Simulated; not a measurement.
Ba:
```cif
data_Ba2
_chemical_formula_sum 'Ba2'
_space_group_name_H-M_alt 'Im-3m'
_space_group_IT_number 229
_space_group_name_Hall '-I 4 2 3'
_cell_length_a 5.07108
_cell_length_b 5.07108
_cell_length_c 5.07108
_cell_angle_alpha 90.000
_cell_angle_beta 90.000
_cell_angle_gamma 90.000
loop_
_atom_site_label
_atom_site_type_symbol
_atom_site_symmetry_multiplicity
_atom_site_Wyckoff_symbol
_atom_site_fract_x
_atom_site_fract_y
_atom_site_fract_z
_atom_site_occupancy
Ba1 Ba 2 a 0.00000 0.00000 0.00000 1
```
(The calculation used a cell of 1 atom; values per cell refer to that cell.)

A property workflow with r²SCAN in a plane-wave PAW code, all on one shared machine, so costs are rough. They are CPU times relative to one bare SCF run on the 11×11×11 mesh, and much of their spread comes from the meshes listed.

```json
[
 {"step": "first relaxation (coarse mesh)", "k-mesh, cutoff": "9×9×9, 500 eV", "relative cost": "3"},
 {"step": "final relaxation", "k-mesh, cutoff": "11×11×11, 500 eV", "relative cost": "5"},
 {"step": "SCF, bands and DOS", "k-mesh, cutoff": "11×11×11, 500 eV", "relative cost": "5"},
 {"step": "SCF and bands with spin–orbit coupling", "k-mesh, cutoff": "8×8×8, 500 eV", "relative cost": "8"},
 {"step": "elastic tensor (finite strains)", "k-mesh, cutoff": "24×24×24, 500 eV", "relative cost": "100"},
 {"step": "phonon dispersion (DFPT)", "k-mesh, cutoff": "12×12×12 (q 4×4×4), 500 eV", "relative cost": "400"},
 {"step": "Bader charges", "k-mesh, cutoff": "11×11×11, 500 eV", "relative cost": "3"},
 {"step": "six volumes for the equation of state", "k-mesh, cutoff": "11×11×11, 500 eV", "relative cost": "6"}
]
```

The cell was relaxed with r²SCAN under the symmetry of its start; phonons on a q-mesh show no instability. As this level gives no gap, shear constants depend on the k-mesh and smearing (Fermi–Dirac, 0.1 eV here). As this level gives no gap, phonon frequencies hold no LO–TO term and depend on the k-mesh and smearing (Fermi–Dirac, 0.1 eV here). Scalar-relativistic: spin–orbit coupling is off unless named, which matters more the heavier the elements.

Potentials: the later of the program's two PAW sets.
